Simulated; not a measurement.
Relaxed FeCo (CsCl type):

```xyz
2
Lattice="2.8451 0.0000 0.0000 0.0000 2.8451 0.0000 0.0000 0.0000 2.8451" Properties=species:S:1:pos:R:3 pbc="T T T"
Fe     0.0000     0.0000     0.0000
Co     1.4225     1.4225     1.4225
```

The numbers are results of PBE (plane waves to 420 eV, PAW, scalar-relativistic), not measurements. k mesh 13×13×13 (Γ-centred), Fermi-Dirac smearing 0.05 eV. With partly filled bands, energies and forces of such displacements shift with the k mesh and the smearing. FeCo was relaxed with its symmetry unable to fall. Relaxed FeCo ends ferromagnetic. The magnetic order is the one the run started from; other orders were not tried.

One atom of the cell was then moved (with its periodic images), all else fixed, and the forces (eV/Å) came out as:

```csv
atom,Fx,Fy,Fz
Fe1,0.000,0.000,-1.718
Co2,0.000,0.000,1.718
```

With two atoms only their relative shift counts; take Fe1 as fixed.

Problem. Which atom was moved, and by which vector (Å)?

Solution. Co2, by (0.00, 0.00, -0.25), 0.25 Å in all.

(A displaced cell: forces are minus the slopes of the energy, force constants its curvatures, and phonons follow from these.)
